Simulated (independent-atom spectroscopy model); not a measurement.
Calculated: angle-resolved photoelectron peak ratio of a uniform film on a substrate, with effective attenuation lengths from TPP-2M inelastic mean free paths (nominal band gaps) corrected for elastic scattering by the single-scattering albedo, Dirac-Hartree-Slater cross sections, magic-angle geometry in the dipole approximation. Angles are from the surface normal. Film BaTiO₃ (5.44 g/cm³) on SrTiO₃ (5.12 g/cm³), photon energy 1253.6 eV, peaks Ba 3d5/2 (film) and Sr 3p3/2 (substrate).

Attenuation lengths: 0.902 nm for the film peak in the film, 1.62 nm for the substrate peak in the film and 1.62 nm in the substrate.

**Question.** The model is R = R∞·[1 − exp(−d/(L_f cos θ))]/exp(−d/(L_s cos θ)), with L_f and L_s the lengths of the film and substrate peaks in the film, and R∞ = 2.959 the ratio of the two bulk signals. How thick is the film?

| emission angle (°) | film/substrate ratio |
| --- | --- |
| 0 | 20.7 |
| 10 | 21.4 |
| 20 | 23.6 |
| 30 | 28.4 |
| 40 | 38.5 |
| 45 | 47.9 |
| 50 | 63.5 |
| 55 | 92.2 |

**Answer.** d = 3.2 nm. At normal emission 1 − exp(−d/L_f) = 0.971 and exp(−d/L_s) = 0.139, which gives R ≈ 20.7.
